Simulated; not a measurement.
Is this CuPt6 stable against decomposition?

Computed with DFT PBE, scalar-relativistic, plane waves, PAW. All cells share a 420 eV cutoff and Γ-centred k meshes spaced at most about 0.3 Å⁻¹ (about 0.25 or finer for metals, 2π included). No spin polarisation.

Formation energies are uncorrected and refer to the elements' standard structures at the same level.

All energies are static (0 K, no zero-point motion). Spin–orbit coupling, which can matter for Pt, is left out.

The competitors are the elements and 3 reference phases of this chemical system (from databases or known types: Cu3Pt, CuPt, CuPt7), relaxed at the same level; other known phases may be missing.

The candidate was reached from: random cell.

```
CELL_PARAMETERS angstrom
7.18269 0.00000 0.00000
-3.59135 6.22039 0.00000
0.00000 0.00000 2.66368
ATOMIC_POSITIONS crystal
Cu 0.00000 0.00000 0.50000
Pt 0.79078 0.20922 0.50000
Pt 0.79078 0.58155 0.50000
Pt 0.41845 0.20922 0.50000
Pt 0.20922 0.79078 0.50000
Pt 0.20922 0.41845 0.50000
Pt 0.58155 0.79078 0.50000
```

The lowest competing mixture at this composition:

```csv
phase,space group,source,share of atoms,ΔE_f (eV/atom)
CuPt,R-3m (No. 166),Materials Project,0.0476,-0.160
CuPt7,Fm-3m (No. 225),Materials Project,0.9524,-0.071
```

**Question.** What are the hull's energy here, the candidate's formation energy and its margin?

**Answer.** The hull lies at -0.075 eV/atom, the weighted sum of the last column. The candidate has 0.294 eV/atom, which is 0.37 eV/atom above it. The candidate matches no cell in the subsets of the Crystallography Open Database and the Materials Project at hand. A phase this far over the hull is unlikely to be made.
